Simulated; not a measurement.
## What DFT gives for ZrGe

```xyz
2
Lattice="0.0000 2.6264 2.6264 2.6264 0.0000 2.6264 2.6264 2.6264 0.0000" Properties=species:S:1:pos:R:3 pbc="T T T"
Ge    0.0000    0.0000    0.0000
Zr    2.6264    2.6264    2.6264
```

Level: r2SCAN, no spin polarisation; 500 eV; 11×11×11 Γ-centred mesh; fermi-dirac occupations (width 0.1 eV); the program, fixed geometry.

(1) What happens at the Fermi level?

(2) Give the Bader charges.

(3) Is the cell too large or too small?

(4) What do density and ELF say about some of the short contacts?

(5) Is it stable against the elements?

Origin: a known structure type with other elements, at an estimated volume, so it need not be a known compound. Caveats: atoms or cell far from equilibrium.

Answers

(1) It is a metal, with about 0.28 states/eV a cell as the mean within 0.25 eV of the Fermi level, mostly Zr d (58 %) and Ge p (39 %).

(2) Bader charges in e: Zr +1.47, Ge -1.47. In the mean Zr gives up most and Ge takes most.

(3) The pressure is 18.0 GPa (compression positive), so with the atoms held at these fractions the cell would first expand.

(4) Ge–Zr at 2.63 Å: least valence density 0.38 e/Å³ and ELF 0.36 there. Both are smooth PAW fields, read partly inside the augmentation spheres.

(5) -0.74 eV an atom against the elements' usual phases (free molecules for gases, crystals otherwise, with no correction for O₂ or N₂), so it is bound against them; other compounds may still compete. Relaxing would lower it.

Timing: the run behind this (2 atoms in its input) took 13 s of wall time on one thread (processor not recorded). The program was a development build.
